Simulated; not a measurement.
A relaxation computed with an electronic-structure code, from input to last step.

```yaml
crystal:
  lattice:
    - [-3.4413242499, -3.4413242499, 3.4413242499]
    - [-3.4413242499, 3.4413242499, -3.4413242499]
    - [3.4413242499, -3.4413242499, -3.4413242499]
  atoms:
    - { symbol: B, position: [0.5, 0.5, 0.5] }
    - { symbol: In, position: [0.0, 0.5, 0.5] }
    - { symbol: In, position: [0.5, 0.0, 0.5] }
    - { symbol: B, position: [0.0, 0.0, 0.5] }
    - { symbol: In, position: [0.5, 0.5, 0.0] }
    - { symbol: In, position: [0.0, 0.5, 0.0] }
    - { symbol: In, position: [0.5, 0.0, 0.0] }
    - { symbol: In, position: [0.0, 0.0, 0.0] }
basis:
  ecutwfc: 420
kpoints:
  mp_grid: { grid: [8, 8, 8] }
hamiltonian:
  xc: pbe
scf:
  occupations: { method: gaussian, width: 0.1 }
output:
  forces: true
  stress: true
  eigenvalues: true
relax:
  adjacent_minimum: "off"
  f_tol: 0.015
  max_steps: 60
  cell: { stress_tol: 0.15 }
```

```bash
dft run input.yaml --threads 1 --pin off --max-ram 2560MiB --backend cpu --events-out ev --progress --plain --runs-dir out
```

Theory: DFT PBE, scalar-relativistic, plane waves, PAW.

Of 16 frames 10 are shown, positions in Å and forces in eV/Å; the SCF threshold varies from step to step. Steps run on the plane waves of an earlier cell, with a Pulay correction in the pressure. The basis is chosen afresh for the last frame, the zero of the energies, and at times for earlier ones too; energy and pressure step there, also at an unchanged geometry. Here that happened at step 9 (-5 meV/atom, 0.3 GPa); the frames before carry an error of that size. The mark taken_back stands on steps that the optimiser undid.

```xyz
8
Lattice="-3.4413 -3.4413 3.4413 -3.4413 3.4413 -3.4413 3.4413 -3.4413 -3.4413" Properties=species:S:1:pos:R:3:forces:R:3 pbc="T T T" step=1 free_energy_over_end_meV_per_atom=69.84 pressure_GPa=5.91
B    -1.7207   -1.7207   -1.7207    0.0000    0.0000    0.0000
In    0.0000    0.0000   -3.4413    0.0000    0.0000    0.0000
In    0.0000   -3.4413    0.0000    0.0000    0.0000    0.0000
B     1.7207   -1.7207   -1.7207    0.0000    0.0000    0.0000
In   -3.4413    0.0000    0.0000    0.0000    0.0000    0.0000
In   -1.7207    1.7207   -1.7207    0.0000    0.0000    0.0000
In   -1.7207   -1.7207    1.7207    0.0000    0.0000    0.0000
In    0.0000    0.0000    0.0000    0.0000    0.0000    0.0000
8
Lattice="-3.6230 -3.5393 3.5393 -3.6230 3.5393 -3.5393 3.6230 -3.5393 -3.5393" Properties=species:S:1:pos:R:3:forces:R:3 pbc="T T T" step=3 free_energy_over_end_meV_per_atom=32.11 pressure_GPa=-0.20
B    -1.8115   -1.7696   -1.7696    0.0000    0.0000    0.0000
In    0.0000    0.0000   -3.5393    0.0000    0.0000    0.0000
In    0.0000   -3.5393    0.0000    0.0000    0.0000    0.0000
B     1.8115   -1.7696   -1.7696    0.0000    0.0000    0.0000
In   -3.6230    0.0000    0.0000    0.0000    0.0000    0.0000
In   -1.8115    1.7696   -1.7696    0.0000    0.0000    0.0000
In   -1.8115   -1.7696    1.7696    0.0000    0.0000    0.0000
In    0.0000    0.0000    0.0000    0.0000    0.0000    0.0000
8
Lattice="-3.7771 -3.3682 3.3682 -3.7771 3.3682 -3.3682 3.7771 -3.3682 -3.3682" Properties=species:S:1:pos:R:3:forces:R:3 pbc="T T T" step=4 free_energy_over_end_meV_per_atom=26.42 pressure_GPa=2.16
B    -1.8885   -1.6841   -1.6841    0.0000    0.0000    0.0000
In    0.0000    0.0000   -3.3682    0.0000    0.0000    0.0000
In    0.0000   -3.3682    0.0000    0.0000    0.0000    0.0000
B     1.8885   -1.6841   -1.6841    0.0000    0.0000    0.0000
In   -3.7771    0.0000    0.0000    0.0000    0.0000    0.0000
In   -1.8885    1.6841   -1.6841    0.0000    0.0000    0.0000
In   -1.8885   -1.6841    1.6841    0.0000    0.0000    0.0000
In    0.0000    0.0000    0.0000    0.0000    0.0000    0.0000
8
Lattice="-4.0488 -3.2663 3.2663 -4.0488 3.2663 -3.2663 4.0488 -3.2663 -3.2663" Properties=species:S:1:pos:R:3:forces:R:3 pbc="T T T" step=6 free_energy_over_end_meV_per_atom=11.65 pressure_GPa=0.92
B    -2.0244   -1.6331   -1.6331    0.0000    0.0000    0.0000
In    0.0000    0.0000   -3.2663    0.0000    0.0000    0.0000
In    0.0000   -3.2663    0.0000    0.0000    0.0000    0.0000
B     2.0244   -1.6331   -1.6331    0.0000    0.0000    0.0000
In   -4.0488    0.0000    0.0000    0.0000    0.0000    0.0000
In   -2.0244    1.6331   -1.6331    0.0000    0.0000    0.0000
In   -2.0244   -1.6331    1.6331    0.0000    0.0000    0.0000
In    0.0000    0.0000    0.0000    0.0000    0.0000    0.0000
8
Lattice="-4.0779 -3.2821 3.2821 -4.0779 3.2821 -3.2821 4.0779 -3.2821 -3.2821" Properties=species:S:1:pos:R:3:forces:R:3 pbc="T T T" step=8 free_energy_over_end_meV_per_atom=10.64 pressure_GPa=0.05
B    -2.0390   -1.6410   -1.6410    0.0000    0.0000    0.0000
In    0.0000    0.0000   -3.2821    0.0000    0.0000    0.0000
In    0.0000   -3.2821    0.0000    0.0000    0.0000    0.0000
B     2.0390   -1.6410   -1.6410    0.0000    0.0000    0.0000
In   -4.0779    0.0000    0.0000    0.0000    0.0000    0.0000
In   -2.0390    1.6410   -1.6410    0.0000    0.0000    0.0000
In   -2.0390   -1.6410    1.6410    0.0000    0.0000    0.0000
In    0.0000    0.0000    0.0000    0.0000    0.0000    0.0000
8
Lattice="-4.0779 -3.2821 3.2821 -4.0779 3.2821 -3.2821 4.0779 -3.2821 -3.2821" Properties=species:S:1:pos:R:3:forces:R:3 pbc="T T T" step=9 free_energy_over_end_meV_per_atom=6.02 pressure_GPa=0.40
B    -2.0390   -1.6410   -1.6410    0.0000    0.0000    0.0000
In    0.0000    0.0000   -3.2821    0.0000    0.0000    0.0000
In    0.0000   -3.2821    0.0000    0.0000    0.0000    0.0000
B     2.0390   -1.6410   -1.6410    0.0000    0.0000    0.0000
In   -4.0779    0.0000    0.0000    0.0000    0.0000    0.0000
In   -2.0390    1.6410   -1.6410    0.0000    0.0000    0.0000
In   -2.0390   -1.6410    1.6410    0.0000    0.0000    0.0000
In    0.0000    0.0000    0.0000    0.0000    0.0000    0.0000
8
Lattice="-4.2327 -3.2358 3.2358 -4.2327 3.2358 -3.2358 4.2327 -3.2358 -3.2358" Properties=species:S:1:pos:R:3:forces:R:3 pbc="T T T" step=11 free_energy_over_end_meV_per_atom=2.86 pressure_GPa=0.03
B    -2.1164   -1.6179   -1.6179    0.0000    0.0000    0.0000
In    0.0000    0.0000   -3.2358    0.0000    0.0000    0.0000
In    0.0000   -3.2358    0.0000    0.0000    0.0000    0.0000
B     2.1164   -1.6179   -1.6179    0.0000    0.0000    0.0000
In   -4.2327    0.0000    0.0000    0.0000    0.0000    0.0000
In   -2.1164    1.6179   -1.6179    0.0000    0.0000    0.0000
In   -2.1164   -1.6179    1.6179    0.0000    0.0000    0.0000
In    0.0000    0.0000    0.0000    0.0000    0.0000    0.0000
8
Lattice="-4.5698 -3.1057 3.1057 -4.5698 3.1057 -3.1057 4.5698 -3.1057 -3.1057" Properties=species:S:1:pos:R:3:forces:R:3 pbc="T T T" step=13 free_energy_over_end_meV_per_atom=1.19 pressure_GPa=0.16 taken_back
B    -2.2849   -1.5529   -1.5529    0.0000    0.0000    0.0000
In    0.0000    0.0000   -3.1057    0.0000    0.0000    0.0000
In    0.0000   -3.1057    0.0000    0.0000    0.0000    0.0000
B     2.2849   -1.5529   -1.5529    0.0000    0.0000    0.0000
In   -4.5698    0.0000    0.0000    0.0000    0.0000    0.0000
In   -2.2849    1.5529   -1.5529    0.0000    0.0000    0.0000
In   -2.2849   -1.5529    1.5529    0.0000    0.0000    0.0000
In    0.0000    0.0000    0.0000    0.0000    0.0000    0.0000
8
Lattice="-4.4850 -3.1381 3.1381 -4.4850 3.1381 -3.1381 4.4850 -3.1381 -3.1381" Properties=species:S:1:pos:R:3:forces:R:3 pbc="T T T" step=14 free_energy_over_end_meV_per_atom=0.29 pressure_GPa=0.03
B    -2.2425   -1.5690   -1.5690    0.0000    0.0000    0.0000
In    0.0000    0.0000   -3.1381    0.0000    0.0000    0.0000
In    0.0000   -3.1381    0.0000    0.0000    0.0000    0.0000
B     2.2425   -1.5690   -1.5690    0.0000    0.0000    0.0000
In   -4.4850    0.0000    0.0000    0.0000    0.0000    0.0000
In   -2.2425    1.5690   -1.5690    0.0000    0.0000    0.0000
In   -2.2425   -1.5690    1.5690    0.0000    0.0000    0.0000
In    0.0000    0.0000    0.0000    0.0000    0.0000    0.0000
8
Lattice="-4.4507 -3.1507 3.1507 -4.4507 3.1507 -3.1507 4.4507 -3.1507 -3.1507" Properties=species:S:1:pos:R:3:forces:R:3 pbc="T T T" step=16 free_energy_over_end_meV_per_atom=0.00 pressure_GPa=0.01
B    -2.2254   -1.5754   -1.5754    0.0000    0.0000    0.0000
In    0.0000    0.0000   -3.1507    0.0000    0.0000    0.0000
In    0.0000   -3.1507    0.0000    0.0000    0.0000    0.0000
B     2.2254   -1.5754   -1.5754    0.0000    0.0000    0.0000
In   -4.4507    0.0000    0.0000    0.0000    0.0000    0.0000
In   -2.2254    1.5754   -1.5754    0.0000    0.0000    0.0000
In   -2.2254   -1.5754    1.5754    0.0000    0.0000    0.0000
In    0.0000    0.0000    0.0000    0.0000    0.0000    0.0000
```

The run took 10 min on 1 thread of Intel(R) Xeon(R) Platinum 8259CL CPU @ 2.50GHz (Skylake/Cascade Lake), with other jobs on the host, peak memory 0.72 GiB.